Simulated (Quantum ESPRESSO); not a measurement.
# Planted mistakes on one cell of Ti4O6NF

These are calculations, not measurements. They come from pw.x of Quantum ESPRESSO 7.5, a plane-wave density functional program, with PseudoDojo standard norm-conserving files (v0.5 for PBE, v0.4.1 for LDA and PBEsol). The cells are made up: elements, strain and atom displacements were drawn at random, and nothing was relaxed. There is no spin polarisation, spin-orbit coupling or dispersion term.

The cell has 12 sites of a fluorite lattice. Sites 1 to 4 hold Ti Ti Ti Ti; sites 5 to 12 hold O N F O O O O O. Cell vectors in Å: (4.887, 0.032, 0.043); (0.032, 4.878, 0.003); (0.043, 0.003, 4.928). Settings: PBE, cutoff 1143 eV, 5 x 5 x 5 k mesh shifted by half a step, Fermi-Dirac smearing of 0.025 eV.

The intended run has a self-consistency threshold of 1e-07 eV, a smearing term of 0.000 eV, a pressure of -5.19 GPa and 23 iterations. Each further run changes one thing: atoms of sites 7 and 11 exchanged; cutoff 846 eV; k mesh 2 x 2 x 2; one electron removed; smearing 0.3 eV; threshold 0.2 eV. A coarse mesh keeps the shift, and a charged cell sits in a uniform background.

| run | change of free energy (eV) | smearing term -TS (eV) | change of P (GPa) | largest change of a force component (eV/Å) | iterations |
| --- | --- | --- | --- | --- | --- |
| A | -0.030 | 0.000 | 0.15 | 3.235 | 24 |
| B | 0.841 | 0.000 | -9.69 | 0.020 | 24 |
| C | 0.132 | 0.000 | -3.32 | 0.219 | 8 |
| D | -0.357 | 0.000 | -0.81 | 0.145 | 25 |
| E | -11.268 | -0.010 | -22.95 | 0.935 | 20 |
| F | -0.203 | -0.719 | 0.84 | 0.290 | 19 |

A rerun of the intended cell at 1437 eV and k mesh 7 x 7 x 7 moved values by no more than 0.002 eV in the cell's energy, 0.05 GPa in stress and 0.005 eV/Å in force.

Question: which change belongs to which run?

## Worked reading

Run C has the fewest iterations, as a run stopped early does. Run F has the largest smearing term, as wide smearing gives. Energies from files of another functional, or of a charged cell, have another zero and say nothing on stability; the pressure of a charged cell rests on the program's zero of potential too.

## Key

| run | change |
| --- | --- |
| A | atoms of sites 7 and 11 exchanged |
| B | cutoff 846 eV |
| C | threshold 0.2 eV |
| D | k mesh 2 x 2 x 2 |
| E | one electron removed |
| F | smearing 0.3 eV |